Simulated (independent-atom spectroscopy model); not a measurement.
Simulated survey. Each area is atoms × Dirac-Hartree-Slater cross section × dipole angular factor (unpolarised light) × TPP-2M mean free path, with flat transmission and tabulated elemental binding energies, so there are no chemical shifts. The TPP-2M gap parameter is set to 0, which shortens the paths if the solid is an insulator. At this photon energy non-dipole terms are ignored and TPP-2M is extrapolated. Listed are full shells bound by more than 14 eV, with kinetic energy above 150 eV and area above 1 % of the strongest (a doublet is listed only if both partners pass the cuts on binding and kinetic energy, and then whole if its stronger partner passes 1 %); Auger lines and the 2s levels of N, O and F are left out, and shallow levels are bands in real solids. Conditions: photon energy 5414.7 eV, 54.7° between source and analyser; density 5.977 g/cm³.

Q: Which composition gives this spectrum?

```
binding energy (eV)  relative intensity
               27.1                 2.8
               28.5                 1.5
               50.6                 2.8
              178.8                 4.1
              181.1                 2.9
              329.8                20.1
              343.5                11.1
              430.3                16.1
              706.8                 3.0
              719.9                 1.6
              844.6                 4.5
             1559.0                11.2
             2223.0               100.0
             2307.0                53.9
             2532.0                56.5
```

In this model the signal per atom, relative to the largest, is 1.00 for the peak at 2223.0, 0.269 for the peak at 844.6, 0.335 for the peak at 1559.0.

A. ZrAl₆Fe₆
B. Zr₆Al₂Fe
C. Zr₃AlFe₈
D. Zr₂AlFe₃

A: B. Assignments: 27.1 Zr 4p3/2, 28.5 Zr 4p1/2, 50.6 Zr 4s, 178.8 Zr 3d5/2, 181.1 Zr 3d3/2, 329.8 Zr 3p3/2, 343.5 Zr 3p1/2, 430.3 Zr 3s, 706.8 Fe 2p3/2, 719.9 Fe 2p1/2, 844.6 Fe 2s, 1559.0 Al 1s, 2223.0 Zr 2p3/2, 2307.0 Zr 2p1/2, 2532.0 Zr 2s. Intensity over signal per atom gives Zr 100.0/1.00 ≈ 100, Fe 4.5/0.269 ≈ 17, Al 11.2/0.335 ≈ 33, in the ratio 6 : 1 : 2.
